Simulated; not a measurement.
W$_{3}$N:
```cif
data_N2W6
_chemical_formula_sum 'W6 N2'
_space_group_name_H-M_alt 'P 1'
_space_group_IT_number 1
_cell_length_a 4.78307
_cell_length_b 4.78307
_cell_length_c 4.78307
_cell_angle_alpha 90.000
_cell_angle_beta 90.000
_cell_angle_gamma 90.000
loop_
_space_group_symop_operation_xyz
  'x, y, z'
loop_
_atom_site_label
_atom_site_type_symbol
_atom_site_fract_x
_atom_site_fract_y
_atom_site_fract_z
_atom_site_occupancy
W1 W 0.25000 0.00000 0.50000 1
W2 W 0.75000 0.00000 0.50000 1
W3 W 0.00000 0.50000 0.25000 1
W4 W 0.00000 0.50000 0.75000 1
W5 W 0.50000 0.25000 0.00000 1
W6 W 0.50000 0.75000 0.00000 1
N1 N 0.00000 0.00000 0.00000 1
N2 N 0.50000 0.50000 0.50000 1
```

Relaxed with PBEsol.

**Question.** Decompose the optical modes at the zone centre into irreducible representations, and say which are infrared and Raman allowed.

**Answer.** Point group m-3m: Γ_opt = A2g + Eg + T1g + 2T1u + T2g + 2T2u. Infrared: T1u. Raman: Eg, T2g.

**Question.** Assign frequencies (DFPT, DFT-PBEsol with PAW potentials).

**Answer.** T2u 303i, T1u 302i, T1u 73, T1g 82, T2g 85, T2u 139, A2g 286, Eg 288 cm⁻¹.

Space group Pm-3n (A15 (Cr3Si type)). The start of the workflow was typed in or built on a structure type; neither database checked (COD, Materials Project) lists it. Its standing as an ambient phase is unchecked. The cell was relaxed with PBEsol under the symmetry of its start. At this level the phase is dynamically unstable (imaginary phonons). The workflow began spin-polarised and lost its moments. Its formation energy is positive at this level, so the cell may be metastable or incomplete. As this level gives no gap, phonon frequencies hold no LO–TO term and depend on the k-mesh and smearing (Fermi–Dirac, 0.1 eV here). Spin–orbit coupling is left out wherever it is not named.

Potentials: the earlier of the program's two PAW sets. The files were generated under PBE; for other functionals the program regenerates the frozen cores, and for LDA and PBEsol the local potential too.
